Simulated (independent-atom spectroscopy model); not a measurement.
## TbOF: ion backscattering

Material: TbOF, density 8.095 g/cm³ (from a DFT-relaxed cell). Simulated ion backscattering from a thin film (Rutherford cross sections with L'Ecuyer screening, mean atomic weights, no energy loss or resonances); ideal resolution, and atoms about as light as the ion give no peak.

Input settings:

```yaml
task: "rbs"
elements: ["Tb", "O", "F"]
counts: [1, 1, 1]
density: 8.095   # g/cm^3
ion: "Li"
ion_energy: 3.0   # MeV
scattering_angle: 170   # deg
```

Conditions: 3 MeV ⁷Li ions, scattering angle 170°.

```tsv
energy (keV)	assignment	relative intensity	kinematic factor	cross section (b/sr)
463	O	1.0	0.1544	0.0552
644	F	1.5	0.2146	0.0797
2517	Tb	100.0	0.8392	5.46
```
